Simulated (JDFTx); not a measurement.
An input for JDFTx (a modified build) (ZrH2(110), linear PCM (GLSSA13), water, 1 M KF; bohr, hartree) and the course of its log:

```
lattice \
  6.2941512056 -0.7651243509 0.0000000000 \
  0.0000000000 6.2474734208 0.0000000000 \
  0.0000000000 0.0000000000 44.4085639287
coords-type Lattice
ion H 0.5000000000 0.0000000000 -0.1502751592 0
ion H -0.0000000000 0.5000000000 -0.1502751592 0
ion H -0.0000000000 0.5000000000 -0.0530685140 0
ion H 0.5000000000 0.0000000000 -0.0530685140 0
ion H 0.5000000000 0.0000000000 0.0530685140 0
ion H -0.0000000000 0.5000000000 0.0530685140 0
ion H -0.0000000000 0.5000000000 0.1502751592 0
ion H 0.5000000000 0.0000000000 0.1502751592 0
ion Zr 0.5000000000 0.5000000000 -0.1061370290 0
ion Zr 0.0000000000 0.0000000000 0.0000000000 0
ion Zr 0.5000000000 0.5000000000 0.1061370290 0
ion-species pseudo/h_pbe_v1.4.upf
ion-species pseudo/zr_pbe_v1.upf
elec-cutoff 20 100
elec-ex-corr gga-PBE
coulomb-interaction Slab 001
coulomb-truncation-embed 0 0 0
kpoint-folding 6 6 1
elec-smearing Fermi 0.01
elec-n-bands 37
target-mu -0.176029
electronic-scf nIterations 100 energyDiffThreshold 1e-07
fluid LinearPCM
pcm-variant GLSSA13
fluid-solvent H2O
fluid-cation K+ 1
fluid-anion F- 1
fluid-minimize nIterations 400 knormThreshold 1e-12
wavefunction read f0.wfns
elec-initial-eigenvals f0.eigenvals
elec-initial-fillings read f0.fillings
fluid-initial-state f0.fluidState
dump-name f0_u3.$VAR
dump End State Ecomponents EigStats BandEigs Forces ElecDensity IonicPositions Fillings Kpoints Dtot FluidDebug BoundCharge FluidDensity
```

```
[one cycle in 5 is shown, and the last three; fluid-solver lines are left out]
	FillingsUpdate:  mu: -0.176029000  nElectrons: 43.677675
SCF: Cycle:  0   G: -138.653724687686150   dG: +3.479e-02   |Residual|: 1.632e-02   |deigs|: 3.882e-05
	FillingsUpdate:  mu: -0.176029000  nElectrons: 43.947669
SCF: Cycle:  5   G: -138.688334570099585   dG: -1.082e-04   |Residual|: 1.697e-03   |deigs|: 6.529e-04
	FillingsUpdate:  mu: -0.176029000  nElectrons: 43.900824
SCF: Cycle: 10   G: -138.687658296575137   dG: +5.645e-04   |Residual|: 3.078e-03   |deigs|: 5.503e-04
	FillingsUpdate:  mu: -0.176029000  nElectrons: 43.799367
SCF: Cycle: 15   G: -138.682034840149356   dG: +2.022e-03   |Residual|: 7.638e-03   |deigs|: 3.652e-04
	FillingsUpdate:  mu: -0.176029000  nElectrons: 43.691666
SCF: Cycle: 20   G: -138.675476568417821   dG: -1.047e-01   |Residual|: 1.101e-02   |deigs|: 7.195e-03
	FillingsUpdate:  mu: -0.176029000  nElectrons: 43.637030
SCF: Cycle: 25   G: -138.644828606534361   dG: +3.740e-02   |Residual|: 1.937e-02   |deigs|: 3.873e-03
	FillingsUpdate:  mu: -0.176029000  nElectrons: 44.126812
SCF: Cycle: 30   G: -138.675807035732191   dG: +1.019e-02   |Residual|: 1.027e-02   |deigs|: 4.791e-03
	FillingsUpdate:  mu: -0.176029000  nElectrons: 43.699615
SCF: Cycle: 35   G: -138.679597005953354   dG: +8.180e-03   |Residual|: 9.277e-03   |deigs|: 1.830e-03
	FillingsUpdate:  mu: -0.176029000  nElectrons: 43.977213
SCF: Cycle: 40   G: -138.686915426473746   dG: +1.032e-03   |Residual|: 4.146e-03   |deigs|: 3.539e-04
	FillingsUpdate:  mu: -0.176029000  nElectrons: 43.956665
SCF: Cycle: 45   G: -138.687614776236643   dG: +6.363e-05   |Residual|: 3.658e-03   |deigs|: 3.295e-05
	FillingsUpdate:  mu: -0.176029000  nElectrons: 43.599388
SCF: Cycle: 50   G: -138.662319084862986   dG: +2.320e-02   |Residual|: 1.468e-02   |deigs|: 3.665e-03
	FillingsUpdate:  mu: -0.176029000  nElectrons: 43.859169
SCF: Cycle: 55   G: -138.689437794565464   dG: -2.206e-04   |Residual|: 1.949e-03   |deigs|: 2.536e-04
	FillingsUpdate:  mu: -0.176029000  nElectrons: 43.921365
SCF: Cycle: 60   G: -138.689062331075320   dG: +5.024e-04   |Residual|: 1.534e-03   |deigs|: 1.137e-03
	FillingsUpdate:  mu: -0.176029000  nElectrons: 43.709379
SCF: Cycle: 65   G: -138.681494469127756   dG: -2.543e-04   |Residual|: 8.504e-03   |deigs|: 7.511e-05
	FillingsUpdate:  mu: -0.176029000  nElectrons: 43.493250
SCF: Cycle: 70   G: -138.646642608831201   dG: +3.102e-02   |Residual|: 1.904e-02   |deigs|: 3.534e-03
	FillingsUpdate:  mu: -0.176029000  nElectrons: 43.755209
SCF: Cycle: 75   G: -138.679687992979268   dG: +3.347e-03   |Residual|: 8.905e-03   |deigs|: 5.268e-04
	FillingsUpdate:  mu: -0.176029000  nElectrons: 43.474836
SCF: Cycle: 80   G: -138.643686565389856   dG: +3.923e-02   |Residual|: 1.965e-02   |deigs|: 4.806e-03
	FillingsUpdate:  mu: -0.176029000  nElectrons: 43.832680
SCF: Cycle: 85   G: -138.688850769637043   dG: -8.621e-02   |Residual|: 3.487e-03   |deigs|: 9.502e-03
	FillingsUpdate:  mu: -0.176029000  nElectrons: 43.772511
SCF: Cycle: 90   G: -138.682661907256772   dG: +4.433e-03   |Residual|: 7.693e-03   |deigs|: 8.980e-04
	FillingsUpdate:  mu: -0.176029000  nElectrons: 43.347141
SCF: Cycle: 95   G: -138.602378234342126   dG: +2.388e-02   |Residual|: 2.612e-02   |deigs|: 1.537e-03
	FillingsUpdate:  mu: -0.176029000  nElectrons: 43.537161
SCF: Cycle: 97   G: -138.659477210579894   dG: -2.094e-03   |Residual|: 1.643e-02   |deigs|: 3.759e-04
	FillingsUpdate:  mu: -0.176029000  nElectrons: 43.548821
SCF: Cycle: 98   G: -138.661608206267488   dG: -2.131e-03   |Residual|: 1.591e-02   |deigs|: 2.824e-04
	FillingsUpdate:  mu: -0.176029000  nElectrons: 43.613504
SCF: Cycle: 99   G: -138.671363204875519   dG: -9.755e-03   |Residual|: 1.300e-02   |deigs|: 1.337e-03
SCF: None of the convergence criteria satisfied after 100 iterations.
IonicMinimize: Iter:   0  G: -138.671363204875519  |grad|_K:  0.000e+00
IonicMinimize: Converged (|grad|_K<1.000000e-04).
```

This run gave no converged result. The electronic loop ended without meeting its threshold, so the last energy, electron count and forces aren't results.
